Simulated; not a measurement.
# Sn3Te and its competing phases

Level of theory: DFT PBE, scalar-relativistic, plane waves, PAW. All cells share a 420 eV cutoff and Γ-centred k meshes spaced at most about 0.3 Å⁻¹ (about 0.25 or finer for metals, 2π included). No spin polarisation.

Formation energies are uncorrected and refer to the elements' standard structures at the same level. The references include grey tin.

Temperature and zero-point effects are left out. Spin–orbit coupling, which can matter for Te, is left out. The reference form of Te is held partly by dispersion forces, which this level lacks.

The competitors are the elements and 3 reference phases of this chemical system (from databases or known types: Sn3Te, SnTe, SnTe3), relaxed at the same level; other known phases may be missing.

The candidate was reached from: Dy3Mg type (P4/mmm).

```cif
data_structure
_symmetry_space_group_name_H-M 'P4/mmm'
_symmetry_Int_Tables_number 123
_cell_length_a 3.8267
_cell_length_b 3.8267
_cell_length_c 7.7089
_cell_angle_alpha 90.000
_cell_angle_beta 90.000
_cell_angle_gamma 90.000
_cell_volume 112.89
loop_
_atom_site_label
_atom_site_type_symbol
_atom_site_symmetry_multiplicity
_atom_site_Wyckoff_symbol
_atom_site_fract_x
_atom_site_fract_y
_atom_site_fract_z
_atom_site_occupancy
Sn1 Sn 2 h 0.50000 0.50000 0.75363 1
Sn2 Sn 1 b 0.00000 0.00000 0.50000 1
Te1 Te 1 a 0.00000 0.00000 0.00000 1
```

The lowest competing mixture at this composition:

```tsv
phase	space group	source	share of atoms	ΔE_f (eV/atom)
Sn	-	element	0.5000	0.000
SnTe	Fm-3m (No. 225)	Materials Project	0.5000	-0.288
```

**Question.** What are the hull's energy here, the candidate's formation energy and its margin?

**Answer.** The hull lies at -0.144 eV/atom, the weighted sum of the last column. The candidate has 0.043 eV/atom, which is 187 meV/atom above it. The candidate matches no cell in the subsets of the Crystallography Open Database and the Materials Project at hand. It is metastable at best. Whether it is a true minimum wasn't tested by phonons.
